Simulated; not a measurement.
LaAs (rock salt, space group No. 225) under volume change, PBE in a plane-wave PAW code, scaled uniformly.

```csv
V (Å³/atom),E − E(relaxed) (meV/atom),P (GPa)
27.037,57.4,7.43
27.928,24.2,4.58
28.819,…,…
29.711,0.0,0.00
30.602,…,…
31.493,19.6,-3.36
32.384,42.1,-4.69
```

Some entries are withheld; supply them.


- 30.602, E − E(relaxed) (meV/atom): 5.2
- 30.602, P (GPa): -1.81
- 28.819, E − E(relaxed) (meV/atom): 5.7
- 28.819, P (GPa): 2.12

What does a third-order Birch–Murnaghan fit give for V₀, B₀ and B′?

V₀ = 29.71 Å³/atom, B₀ = 64.9 GPa, B′ = 4.1.

Space group Fm-3m (rock salt). The workflow started from an entry of the Crystallography Open Database (COD). Its standing as an ambient phase is unchecked. The cell was relaxed with PBE under the symmetry of its start; its stability against distortions is not shown here. Scalar-relativistic: spin–orbit coupling is off unless named, which matters more the heavier the elements.

Potentials: the later of the program's two PAW sets.
